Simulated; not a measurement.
**Rb2NaInAs2, a known structure type with other elements, at an estimated volume**

```
Na As In Rb
1.0
     0.01938   -0.01982    6.96850
     6.83626   -0.00815    0.01935
     3.39924    7.75111   -3.49691
Na As In Rb
2 4 2 4
Cartesian
  3.6747 7.3391 -1.9822
  3.5664 7.6375 1.6770
  4.7929 1.8576 3.2579
  5.3675 6.0117 -0.1153
  8.2455 5.9614 3.5114
  1.7610 1.3458 -0.1989
  3.3182 0.1675 5.2237
  3.6950 0.3560 1.4325
  4.8759 4.9019 3.5447
  4.9395 3.1786 -0.1812
  1.7925 2.6873 3.1487
  8.5851 5.0026 0.0205
```

Single point with r2SCAN, no spin polarisation. Cutoff 500 eV, PAW datasets, 3×3×3 (shifted by 0.5, 0, 0.5 steps) k mesh, fermi-dirac filling (width 0.1 eV).

(1) Where is the largest force?

(2) Metal or insulator? Give the gap.

(3) Describe some of the short contacts.

(4) What is the formation energy?

(5) How is the charge shared?

Origin: a known structure type with other elements, at an estimated volume, so it need not be a known compound. Caveats: an odd or shifted mesh can miss the band edges, so this level's true gap may be smaller; atoms or cell far from equilibrium.

Answers

(1) The largest is on In7: 2.75 eV/Å, components (1.18, -1.69, -1.81). It makes 166° with the line to a nearest neighbour, As6 at 2.47 Å, pointing away from it.

(2) The gap on the k mesh is 1.32 eV; the mesh may miss the band edges, so the true gap of this level can be smaller.

(3) As–In at 2.47 Å: least valence density 0.50 e/Å³ and ELF 0.48 there. Na–As at 2.69 Å: least valence density 0.15 e/Å³ and ELF 0.05 there, a closed-shell (ionic or weak) contact. As–Rb at 2.87 Å: least valence density 0.22 e/Å³ and ELF 0.17 there, a closed-shell (ionic or weak) contact. Both are smooth PAW fields, read partly inside the augmentation spheres.

(4) -0.44 eV an atom against the elements' usual phases (free molecules for gases, crystals otherwise, with no correction for O₂ or N₂), so it is bound against them; other compounds may still compete. Relaxing would lower it.

(5) Bader charges in e: Rb +0.72, Na +0.80, In +0.54 to +0.58, As -1.56 to -1.30. In the mean Na gives up most and As takes most.

The run behind this (12 atoms in its input) took 4.9 min on one thread (processor not recorded). The program was a development build.
